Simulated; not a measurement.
# W₂CO₂ as a free-standing sheet: computed properties

W2CO2:
```
CELL_PARAMETERS angstrom
      3.10972     0.00000     0.00000
     -1.55486     2.69310     0.00000
      0.00000     0.00000    35.00000
ATOMIC_POSITIONS crystal
  O  0.33333 0.66667 0.43592
  W  0.66667 0.33333 0.46839
  C  0.00000 0.00000 0.50000
  W  0.33333 0.66667 0.53161
  O  0.66667 0.33333 0.56408
```
The layer is periodic in x and y and isolated along z.

Method: plane-wave PAW PBE. Lattice and atoms are relaxed at this level; other levels are named.

Structure:

- In-plane lattice = a = 3.110 Å
- Distance between the outermost nuclei = 4.49 Å

Electronic structure:

* **Electronic character**: metallic
* **Work function**: 5.87 eV
* **Gap with spin–orbit coupling**: none

Phonons:

Highest zone-centre frequency: 778 cm⁻¹
Dynamical stability at Γ: no clearly imaginary mode

Space group P-3m1 (M2XT2 MXene (fcc sites)-type). Oxygen was placed on the fcc hollows, in line with the W atoms of the far side. Oxygen on the hcp hollows, in line with carbon, is expected to be lower in energy for W₂CO₂, and its electronic structure differs, so all values here, the metallic character included, hold for the fcc arrangement only. The layer was typed in or built on a layer type; whether it exists free-standing was not checked. Symmetry was held in the PBE relaxation. No spin polarisation was allowed. No Hubbard U is applied. As this level gives no gap, phonon frequencies hold no LO–TO term and depend on the k-mesh and smearing (Fermi–Dirac, 0.1 eV here). Spin–orbit coupling is left out wherever it is not named.

Potentials: the later of the program's two PAW sets.
